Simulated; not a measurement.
Ge (β-Sn type, I4_1/amd) at seven volumes, LDA (plane waves, PAW), shape and atoms relaxed at each. One row is withheld.

| V (Å³/atom) | P (GPa) |
|---|---|
| 16.280 | 9.99 |
| 16.817 | ? |
| 17.353 | 2.77 |
| 17.890 | 0.00 |
| 18.427 | -2.32 |
| 18.963 | -4.25 |
| 19.500 | -5.88 |

### Question
Fit the shown pressures and predict the withheld one.

### Answer
P = (3/2)B₀(x^(7/2) − x^(5/2))[1 + (3/4)(B′ − 4)(x − 1)] with x = (V₀/V)^(2/3). Least squares on the six rows gives V₀ = 17.890 Å³/atom, B₀ = 84.1 GPa, B′ = 4.87. At V = 16.817, x = 1.0421 and P = 6.05 GPa. The run itself gave 6.08 GPa.

This is a known high-pressure phase of the composition, computed here at zero temperature, both compressed and stretched about its zero-pressure volume. The LDA relaxation kept the symmetry of its start; of distortions, only those at the zone centre were tested.

Potentials: the earlier of the program's two PAW sets. The files were generated under PBE; for other functionals the program regenerates the frozen cores, and for LDA and PBEsol the local potential too.
